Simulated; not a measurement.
W2NS2:
```xyz
5
Lattice="3.0173 0.0000 0.0000 -1.5087 2.6131 0.0000 0.0000 0.0000 38.0000" Properties=species:S:1:pos:R:3 pbc="T T F"
S      0.0000     1.7421    15.9789
W      1.5087     0.8710    17.6059
N      0.0000     0.0000    19.0000
W      0.0000     1.7421    20.3941
S      1.5087     0.8710    22.0211
```
The layer is periodic in x and y and isolated along z.

In-plane strain on the r²SCAN+D4-relaxed layer, atoms relaxed; DFT-r²SCAN+D4 with PAW potentials. Strained cells keep their symmetry and size, so buckling under compression is not allowed; words on stability below refer to the unstrained layer.

| strain x / y (%) | ΔE (meV/atom) | tension xx (N/m) | tension yy (N/m) | thickness (Å) | work function (eV) |
|---|---|---|---|---|---|
| -4 / -4 | 41.6 | -12.21 | -12.21 | 6.30 | 5.00 |
| -2 / -2 | ? | ? | ? | ? | ? |
| -1 / 0 | 0.9 | -1.85 | -0.69 | 6.07 | 5.17 |
| 0 / 0 | 0.0 | 0.00 | 0.00 | 6.04 | 5.19 |
| 1 / 0 | 0.7 | 1.09 | 0.39 | 6.00 | 5.17 |
| 2 / 2 | 6.8 | 3.05 | 3.05 | 5.88 | 5.09 |
| 4 / 4 | ? | ? | ? | ? | ? |

Q: Fill in the missing entries.

A: 
- -2 / -2, ΔE (meV/atom): 9.8
- -2 / -2, tension xx (N/m): -5.08
- -2 / -2, tension yy (N/m): -5.08
- -2 / -2, thickness (Å): 6.18
- -2 / -2, work function (eV): 5.12
- 4 / 4, ΔE (meV/atom): 24.3
- 4 / 4, tension xx (N/m): 4.31
- 4 / 4, tension yy (N/m): 4.31
- 4 / 4, thickness (Å): 5.70
- 4 / 4, work function (eV): 5.01

Space group P-3m1 (M2XT2 MXene (fcc sites)-type). The layer was typed in or built on a layer type; whether it exists free-standing was not checked. Symmetry was held in the r²SCAN+D4 relaxation; whether a distortion lowers the energy is not shown. The workflow began spin-polarised and lost its moments. Spin–orbit coupling is left out wherever it is not named.

Potentials: the later of the program's two PAW sets.
